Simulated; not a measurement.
# How far is this Ga3Sb from the hull?

Method: DFT PBE, scalar-relativistic, plane waves, PAW. All cells share a 420 eV cutoff and Γ-centred k meshes spaced at most about 0.3 Å⁻¹ (about 0.25 or finer for metals, 2π included). No spin polarisation.

Formation energies are uncorrected and refer to the elements' standard structures at the same level.

All energies are static (0 K, no zero-point motion). Spin–orbit coupling, which can matter for Sb, is left out.

The competitors are the elements and 3 reference phases of this chemical system (from databases or known types: Ga3Sb, GaSb, GaSb3), relaxed at the same level; other known phases may be missing.

The candidate was reached from: random cell.

```
CELL_PARAMETERS angstrom
5.80603 0.00000 0.00000
-2.90301 5.02817 0.00000
0.00000 0.00000 3.05615
ATOMIC_POSITIONS crystal
Ga 0.50000 0.00000 0.00000
Ga 0.00000 0.50000 0.00000
Ga 0.50000 0.50000 0.00000
Sb 0.00000 0.00000 0.50000
```

**Question.** Is it stable, and against what?

**Answer.** Not stable. Its formation energy is 0.095 eV/atom. The lowest competing mixture at this composition is this:

```csv
phase,space group,source,share of atoms,ΔE_f (eV/atom)
Ga,-,element,0.5000,-0.0013
GaSb,F-43m (No. 216),COD,0.5000,-0.166
```

The lowest database cell of Ga (-0.0013) lies slightly below the reference, hence the non-zero entry.

The mixture lies at -0.084 eV/atom, and the candidate lies 179 meV/atom above it. The candidate matches no cell in the subsets of the Crystallography Open Database and the Materials Project at hand. It is metastable at best. Whether it is a true minimum wasn't tested by phonons. It holds Sb–Sb chains (shortest 3.06 Å).
